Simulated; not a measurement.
Structure from Materials Project entry mp-1236 (possibly hypothetical), not relaxed further.

A run on NdAg: DFT, PBEsol, all-electron LAPW, scalar-relativistic. The input:

```yaml
crystal:
  lattice:
    - [3.73387216, 0.0, 0.0]
    - [0.0, 3.73387216, 0.0]
    - [0.0, 0.0, 3.73387216]
  atoms:
    - { symbol: Nd, position: [0.5, 0.5, 0.5], spin: 3.0 }
    - { symbol: Ag, position: [0.0, 0.0, 0.0] }
magnetization:
  spin_polarized: true
kpoints:
  mp_grid: { grid: [9, 9, 9] }
scf:
  occupations: { method: fermi_dirac, width: 0.08 }
hamiltonian:
  xc: pbesol
  pseudopotentials:
    kind: all_electron
    lapw: { basis_error: 0.001, muffin_tin_radii: { Ag: 1.811, Nd: 1.811 } }
output:
  forces: true
  stress: true
  eigenvalues: true
```

Task: Is the run sound, and if not, why?

Result: No. The input was rejected before any iteration. The typed spheres overlap: twice 1.811 Å exceeds the shortest distance, 3.234 Å; smaller radii, or none typed, cure it. It says:
```
Error: `kind: all_electron` solves this crystal on LAPW (the input types lapw, or this build lists no dataset of some species for it), and no LAPW basis is found for it: the given muffin-tin radii of Ag and Nd, or the smallest supported ones, add up to 3.622 Å, and 3.234 Å are free between these atoms; give smaller radii, or leave one out; where each species has a listed dataset, leave lapw and dirac_shells out and run without spin–orbit coupling, or set another kind (and leave the keys of all_electron out)
```

Timing: the run behind this (2 atoms in its input) lasted 0.12 s of wall time on one thread of Intel Xeon Platinum 8375C (Ice Lake). Launch command: `dft run input.yaml --threads 1 --pin off --max-ram 3072MiB --backend cpu --events-out ev --progress --plain --runs-dir out`. The host was shared with other jobs. The program was a development build.
